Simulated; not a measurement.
**An input for V₃Sb**

The cell (8 atoms) is V₃Sb as an experimental structure (space group Pm-3n). Source: COD entry 1538993; the sample's temperature and pressure aren't taken into account, and it need not be the stable phase.

The calculation used DFT, PBE, PAW, plane waves, scalar-relativistic (development build ahead of 0.2.0).

```yaml
crystal:
  lattice:
    - [4.94, 0.0, 0.0]
    - [0.0, 4.94, 0.0]
    - [0.0, 0.0, 4.94]
  atoms:
    - { symbol: Sb, position: [0.0, 0.0, 0.0] }
    - { symbol: Sb, position: [0.5, 0.5, 0.5] }
    - { symbol: V, position: [0.25, 0.0, 0.5], spin: 2.0 }
    - { symbol: V, position: [0.5, 0.75, 0.0], spin: 2.0 }
    - { symbol: V, position: [0.75, 0.0, 0.5], spin: 2.0 }
    - { symbol: V, position: [0.5, 0.25, 0.0], spin: 2.0 }
    - { symbol: V, position: [0.0, 0.5, 0.75], spin: 2.0 }
    - { symbol: V, position: [0.0, 0.5, 0.25], spin: 2.0 }
magnetization:
  spin_polarized: true
hamiltonian:
  xc: pbe
  pseudopotentials: { kind: paw }
basis:
  ecutwfc: 420
kpoints:
  mp_grid: { grid: [5, 5, 5] }
scf:
  occupations: { method: fermi_dirac, width: 0.05 }
  lower_state_search: "off"
  n_extra_bands: 2
  max_iter: 60
output:
  forces: true
  stress: true
```

Only one magnetic start was run, with no search, so the state need not be the lowest.

Command:
```sh
dft run input.yaml --threads 2 --pin off --max-ram 5120MiB --backend cpu --events-out ev --progress --plain --runs-dir out
```

Machine: 2 threads of Arm Neoverse V1, on a shared host.

Does the program run this input?

No, it refuses it: inconsistent input (scf.n_extra_bands): n_bands = 56 cannot host the net starting moment |Σ_I m_I| = 12.0000 μB: with N_el = 108 the majority spin channel must hold (N_el + |M|)/2 = 60.0000 electrons at no more than one per band — at least 60 bands (56 bands cap the reachable moment at 2·n_bands − N_el = 4.0000 μB) [...]

What has to change?

Changes that cure it: 12 bands beyond the filled ones (17 iterations).
